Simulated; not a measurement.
Data:

TiPbO$_{3}$ (cubic perovskite)

```
CELL_PARAMETERS angstrom
      3.96648     0.00000     0.00000
      0.00000     3.96648     0.00000
      0.00000     0.00000     3.96648
ATOMIC_POSITIONS crystal
  Pb 0.00000 0.00000 0.00000
  Ti 0.50000 0.50000 0.50000
  O  0.00000 0.50000 0.50000
  O  0.50000 0.50000 0.00000
  O  0.50000 0.00000 0.50000
```

In each cell atom 3 (O, nearest neighbour Ti at 1.983 Å; its periodic images, 4.0 Å or more away, move with it) moves by s·(0.577, 0.577, 0.577) (along Cartesian [111]), the rest being held.

Computed with PBE (plane waves to 420 eV, PAW, scalar-relativistic). k mesh 7×7×7 (Γ-centred), Fermi-Dirac smearing 0.05 eV. E stands for the smeared free energy. Spin-orbit coupling is left out, though Pb is heavy. This is a high-temperature form of TiPbO3. TiPbO3 is run without spin polarisation. TiPbO3 was relaxed with its symmetry unable to fall. The zero of ΔE is the undisplaced structure.

The scan covers s from -0.590 to 0.590 Å in 11 points.

Problem. Is the energy the same for equal positive and negative displacements?

Solution. Even: the same for both signs. With its periodic images moving along, the atom's site symmetry in this cell is 4/mmm.

Problem. What force acts on the atom along the line at s = -0.590 Å?

Solution. 4.06 eV/Å.

Problem. What is the energy change at s = 0.590 Å?

Solution. 1031 meV/cell.

Problem. What is the force constant k = d²E/ds² of this move at s = 0?

Solution. 4.66 eV/Å².

(For displaced atoms, the force is minus the slope of the energy, and its curvature is a force constant, which sets phonon frequencies.)
